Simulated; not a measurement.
YN (rock salt): values from a third-order Birch-Murnaghan fit to a volume scan beside measured ones. Computed values: PBEsol (plane waves to 420 eV, PAW, scalar-relativistic). The relaxation of YN began in P3_121 and ended in this group. YN is run without spin polarisation. YN was relaxed with its symmetry unable to fall.

| quantity | reference | kind |
|---|---|---|
| Lattice constant a (Å) | 4.877 | measured, room temperature or unstated |

References as given in: G. Soto, M.G. Moreno-Armenta, A. Reyes-Serrato, Computational Materials Science (2007), arXiv:cond-mat/0703568. Values not taken to low temperature hold thermal and zero-point shifts that a static calculation lacks, so small differences there need not be errors of the method alone.

Question: Estimate the PBEsol values and the sign and size of each difference.

Answer: 
```csv
quantity,PBEsol,difference
Lattice constant a (Å),4.856,-0.4 %
```



(A scan under strain: stresses follow from slopes of the energy per volume, elastic moduli from its curvatures.)
